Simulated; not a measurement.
CoW (Cmcm) was relaxed and computed twice (plane waves, PAW), once with PBE and once with PBEsol.

```json
[
 {"": "cell", "run 1": "a = 2.656 Å, b = 9.539 Å, c = 4.038 Å, α = β = γ = 90.00°", "run 2": "a = 2.683 Å, b = 9.643 Å, c = 4.088 Å, α = β = γ = 90.00°"},
 {"": "ΔH_f (eV/atom)", "run 1": "0.07", "run 2": "0.10"}
]
```

Task: Which run used which functional?

Result: Run 1 is PBEsol, run 2 is PBE.

Typed or built starts, not in the databases checked: CoW, Cmcm (W on 4c, Co on 4c). Began spin-polarised and lost the moments: CoW, Cmcm (W on 4c, Co on 4c) with PBEsol; CoW, Cmcm (W on 4c, Co on 4c) with PBE. All cells were relaxed under the symmetry of their starts (and spin orders); stability against distortions was not tested throughout. Scalar-relativistic: spin–orbit coupling is off unless named, which matters more the heavier the elements.

Potentials: the earlier of the program's two PAW sets. The files were generated under PBE; for other functionals the program regenerates the frozen cores, and for LDA and PBEsol the local potential too.

The program is a plane-wave DFT code.

Formation energies count from the lowest solids of the elements computed at the same level, not from gases.
